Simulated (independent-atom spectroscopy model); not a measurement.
**X-ray reflectivity of SiC / MgO / SrTiO₃**

Model calculation of the specular X-ray reflectivity by Parratt recursion with Névot-Croce roughness and Henke factors; no beam divergence or background; θ is the grazing angle of incidence, not 2θ. Photon energy 6930.3 eV; layers from the top.

```
 layer  density (g/cm³)  thickness (nm)  roughness of its top (nm)
   SiC             2.79            44.8                       0.34
   MgO             3.19            3.52                       0.13
SrTiO₃             5.12       substrate                       0.44
```

(θ (°), log₁₀ R): (0.070, 0.00), (0.090, -0.01), (0.110, -0.01), (0.130, -0.01), (0.150, -0.01), (0.170, -0.01), (0.190, -0.02), (0.210, -0.02), (0.230, -0.03), (0.250, -0.04), (0.270, -0.06), (0.290, -0.25), (0.310, -0.20), (0.330, -0.47), (0.350, -0.37), (0.370, -0.54), (0.390, -2.00), (0.410, -1.30), (0.430, -1.13), (0.450, -1.51), (0.470, -3.07), (0.490, -1.95), (0.510, -1.65), (0.530, -1.83), (0.550, -2.54), (0.570, -2.76), (0.590, -2.15), (0.610, -2.08), (0.630, -2.39), (0.650, -3.12), (0.670, -2.79), (0.690, -2.43), (0.710, -2.46), (0.730, -2.83), (0.750, -3.35), (0.770, -2.94), (0.790, -2.70), (0.810, -2.78), (0.830, -3.17), (0.850, -3.53), (0.870, -3.12), (0.890, -2.93), (0.910, -3.03), (0.930, -3.45), (0.950, -3.73), (0.970, -3.30), (0.990, -3.11), (1.010, -3.23), (1.030, -3.66), (1.050, -3.99)

The reflectivity stays below one half from 0.33° on. Away from its ends the grid shows 9 minima deeper than 0.02 in log₁₀ R, and log₁₀ R is -4.0 at 1.05°.
